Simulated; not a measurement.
# CsCl-type PaBi

The computed numbers are results of PBE+U (U_eff = 3 eV on Pa 5f), scalar-relativistic (collinear spin) in a plane-wave PAW code at 420 eV, Γ-centred 8×8×8 mesh, 0.05 eV Gaussian smearing. The datasets are the program's generated set soft_2.

```cif
data_structure
_symmetry_space_group_name_H-M 'P 1'
_symmetry_Int_Tables_number 1
_cell_length_a 3.9046
_cell_length_b 3.9046
_cell_length_c 3.9046
_cell_angle_alpha 90.000
_cell_angle_beta 90.000
_cell_angle_gamma 90.000
_cell_volume 59.53
loop_
_atom_site_label
_atom_site_type_symbol
_atom_site_fract_x
_atom_site_fract_y
_atom_site_fract_z
_atom_site_occupancy
Pa1 Pa 0.00000 0.00000 0.00000 1
Bi1 Bi 0.50000 0.50000 0.50000 1
```

This is a trial structure: such lanthanide and actinide compounds mostly take the rock-salt structure.

Magnetic state: ferromagnetic, site spin moments Pa 1.19 μB.

Q: Which orbitals carry the states at the Fermi level, and how many states are there?

A: Within 0.1 eV of it: Pa 6d 67 %, Pa 5f 15 %, Bi 6p 14 % (shares among the projected shells; no valence p shell of Pa is among them). The density of states at the Fermi level is about 1.7 states/eV per cell, averaged over 0.3 eV.

Density of states (tetrahedra, averaged over 0.3 eV; states/eV per cell of 2 atoms; energy in eV from the Fermi level; projections on Löwdin-orthogonalised atomic orbitals, summed over sites):

| E | total | Pa 5f up | Pa 5f down | Bi 6p | Pa 6d up | Pa 6d down |
| --- | --- | --- | --- | --- | --- | --- |
| -5.50 | 0.0 | 0.0 | 0.0 | 0.0 | 0.0 | 0.0 |
| -5.20 | 0.0 | 0.0 | 0.0 | 0.0 | 0.0 | 0.0 |
| -4.90 | 0.2 | 0.0 | 0.0 | 0.1 | 0.0 | 0.0 |
| -4.60 | 0.3 | 0.0 | 0.0 | 0.2 | 0.0 | 0.0 |
| -4.30 | 0.5 | 0.0 | 0.0 | 0.2 | 0.1 | 0.0 |
| -4.00 | 1.0 | 0.0 | 0.0 | 0.5 | 0.2 | 0.1 |
| -3.70 | 1.9 | 0.0 | 0.0 | 0.9 | 0.4 | 0.3 |
| -3.40 | 2.2 | 0.0 | 0.0 | 1.1 | 0.3 | 0.4 |
| -3.10 | 1.3 | 0.0 | 0.0 | 0.7 | 0.2 | 0.2 |
| -2.80 | 1.1 | 0.1 | 0.0 | 0.6 | 0.2 | 0.2 |
| -2.50 | 1.3 | 0.1 | 0.0 | 0.7 | 0.2 | 0.2 |
| -2.20 | 1.8 | 0.4 | 0.0 | 0.9 | 0.2 | 0.2 |
| -1.90 | 3.8 | 2.2 | 0.0 | 0.8 | 0.4 | 0.2 |
| -1.60 | 1.8 | 0.3 | 0.0 | 0.6 | 0.5 | 0.2 |
| -1.30 | 1.2 | 0.1 | 0.0 | 0.5 | 0.2 | 0.3 |
| -1.00 | 1.8 | 0.1 | 0.1 | 0.7 | 0.5 | 0.3 |
| -0.70 | 2.8 | 0.2 | 0.1 | 1.1 | 0.8 | 0.4 |
| -0.40 | 2.1 | 0.2 | 0.1 | 0.5 | 0.8 | 0.4 |
| -0.10 | 1.7 | 0.2 | 0.1 | 0.3 | 0.5 | 0.6 |
| 0.20 | 1.6 | 0.1 | 0.1 | 0.2 | 0.2 | 0.9 |
| 0.50 | 1.1 | 0.2 | 0.1 | 0.1 | 0.2 | 0.4 |
| 0.80 | 2.0 | 1.0 | 0.2 | 0.1 | 0.4 | 0.3 |
| 1.10 | 5.0 | 3.7 | 0.4 | 0.1 | 0.4 | 0.3 |
| 1.40 | 8.4 | 5.2 | 1.5 | 0.2 | 0.7 | 0.5 |
| 1.70 | 14.1 | 6.1 | 6.1 | 0.2 | 0.5 | 0.9 |
| 2.00 | 9.0 | 1.5 | 5.9 | 0.2 | 0.8 | 0.4 |
| 2.30 | 6.6 | 0.6 | 3.8 | 0.2 | 1.0 | 0.5 |
| 2.60 | 4.8 | 0.2 | 2.2 | 0.2 | 0.8 | 0.9 |
| 2.90 | 3.7 | 0.1 | 1.3 | 0.2 | 0.7 | 1.0 |
| 3.20 | 2.0 | 0.0 | 0.4 | 0.1 | 0.4 | 0.8 |
| 3.50 | 1.1 | 0.0 | 0.1 | 0.1 | 0.2 | 0.4 |
| 3.80 | 0.8 | 0.0 | 0.0 | 0.2 | 0.2 | 0.2 |
| 4.10 | 1.0 | 0.0 | 0.1 | 0.3 | 0.3 | 0.2 |

With a Hubbard U or exact exchange the result depends on the state in which the open shell ends, and a lower one can't be excluded. Spin–orbit coupling, which matters for such heavy elements, is left out. The order of the orbitals lowers the symmetry, along an axis that is one of several equivalent ones. Site moments are of spin, integrated over atomic spheres. A U this large suits insulating oxides and halides; in metallic or weakly ionic compounds it tends to overlocalise the f shell and to swell the cell, often by several per cent. Moments, order and f weight that it makes in a metal aren't predictions. The moments were started parallel, and the real magnetic order may be another.

The run behind this (2 atoms in its input, 2 SCF iterations) took 33 s of wall time on 2 threads (processor not recorded). The program was a development build.
